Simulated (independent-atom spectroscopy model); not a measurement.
Simulated microprobe data: single-scattering Monte Carlo (8000 tracks, Dirac elastic cross sections, Joy-Luo stopping), k-ratios against notional pure-element standards, absorption on the way out, no fluorescence or Coster-Kronig feeding. H to Be give no line.

Q: At 10 keV and take-off angle 40° a compound of density 7.587 g/cm³ gives the k-ratios Cs Lα 0.254, Hg Mα 0.713. It holds only these elements. What is its simplest formula?

A: The composition follows by iterating the matrix correction: CsHg₂, with mass fractions Cs 24.9 %, Hg 75.1 %. The matrix corrections, mass fraction over k-ratio, are Cs 0.98, Hg 1.05; the escaping fractions of the generated X-rays are Cs 0.91, Hg 0.85.

Run: 0.39 s of CPU time on 1 thread of Intel(R) Xeon(R) Processor @ 2.60GHz (shared host), peak memory 0.87 GiB. The time includes the standards where they had not yet been cached.
